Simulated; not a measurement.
Here is the system:

CuI:
```xyz
4
Lattice="4.1870 0.0000 0.0000 -2.0935 3.6261 0.0000 0.0000 0.0000 6.8976" Properties=species:S:1:pos:R:3 pbc="T T T"
Cu     2.0935     1.2087     6.0267
Cu     0.0000     2.4174     2.5779
I      2.0935     1.2087     3.4575
I      0.0000     2.4174     0.0087
```

This is the PBEsol-relaxed structure. Cartesian axes are those of the cell as given.

**Question.** All from plane-wave PAW PBEsol, unless another level is named. Give the gap with spin–orbit coupling.

**Answer.** 1.05 eV.

**Question.** And the hole effective mass, band 1 of 2 at the edge?

**Answer.** 1.5 along x, 1.3 along z (mₑ).

**Question.** And the formation energy from the elements (no fitted shifts)?

**Answer.** -0.11 eV/atom.

**Question.** Give the weight of the conduction-edge state by species (Voronoi cells).

**Answer.** Cu 62 %, I 38 %.

Space group P6_3mc (wurtzite). The first step of the workflow began from a Materials Project structure, measured or hypothetical; the Crystallography Open Database files this formula in space group No. 186, but the cells were not matched. It is not the phase usual at ambient conditions (space group No. 216). The cell was relaxed with PBEsol under the symmetry of its start; whether a distortion lowers the energy is not shown. The run is not spin-polarised. The references are the lowest solids computed at this level, not always the standard phases. Spin–orbit coupling is left out wherever it is not named.

Potentials: the later of the program's two PAW sets.
